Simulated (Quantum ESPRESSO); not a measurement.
# Band energies of MoSe$_{2}$ bilayer

```xyz
6
Lattice="3.2816 0.0000 0.0000 -1.6408 2.8419 0.0000 0.0000 0.0000 29.2000" Properties=species:S:1:pos:R:3 pbc="T T T"
Se     0.0000     1.8946    -4.8588
Se     0.0000     1.8946    -1.5086
Se     1.6408     0.9473     1.5086
Se     1.6408     0.9473     4.8588
Mo     1.6408     0.9473    -3.1835
Mo     0.0000     1.8946     3.1835
```

PBE (stringent potentials; pw.x of Quantum ESPRESSO, ONCV potentials, without SOC); path ΓMKΓ; energies in eV from the valence-band maximum.

```csv
k (1/Å),point,band 58,band 59,band 60,band 61,band 62,band 63,band 64,band 65
0.00,Γ,-1.37,-1.34,-1.34,-0.77,0.00,2.62,2.62,2.68
0.18,,-1.50,-1.33,-1.11,-0.76,-0.12,2.39,2.40,2.47
0.37,,-1.88,-1.46,-1.12,-0.85,-0.55,1.76,1.96,2.09
0.55,,-1.62,-1.57,-1.46,-1.12,-1.05,1.42,1.80,1.94
0.74,,-1.84,-1.35,-1.26,-1.21,-1.17,1.53,1.73,1.85
0.92,,-2.08,-1.21,-1.07,-1.03,-0.89,1.69,1.75,1.84
1.11,M,-2.17,-1.03,-0.98,-0.95,-0.79,1.70,1.73,2.03
1.32,,-2.09,-1.99,-1.82,-0.64,-0.53,1.69,1.76,2.12
1.53,,-3.07,-2.42,-2.15,-0.48,-0.35,1.49,1.54,2.19
1.74,K,-3.24,-2.39,-2.39,-0.32,-0.20,1.31,1.31,1.96
1.90,,-3.14,-2.40,-2.16,-0.46,-0.34,1.40,1.50,2.03
2.06,,-2.98,-2.09,-1.84,-0.72,-0.63,1.41,1.79,2.09
2.22,,-2.46,-1.66,-1.53,-0.89,-0.84,1.16,1.67,2.01
2.38,,-1.97,-1.32,-1.28,-1.00,-0.97,1.11,1.56,1.92
2.54,,-1.86,-1.24,-1.04,-0.94,-0.82,1.40,1.74,1.91
2.70,,-1.89,-1.27,-0.99,-0.80,-0.39,1.92,2.05,2.07
2.86,,-1.47,-1.32,-1.13,-0.76,-0.09,2.44,2.45,2.56
3.02,Γ,-1.37,-1.34,-1.34,-0.77,0.00,2.62,2.62,2.68
```

The PBE gap is indirect, 1.11 eV, from Γ to 50 % of the way from K to Γ; the smallest direct gap is 1.51 eV. The valence-band maximum lies 5.02 eV below the vacuum level.

Spin-orbit splittings are left out.

Geometry relaxed with PBE+D3(BJ).
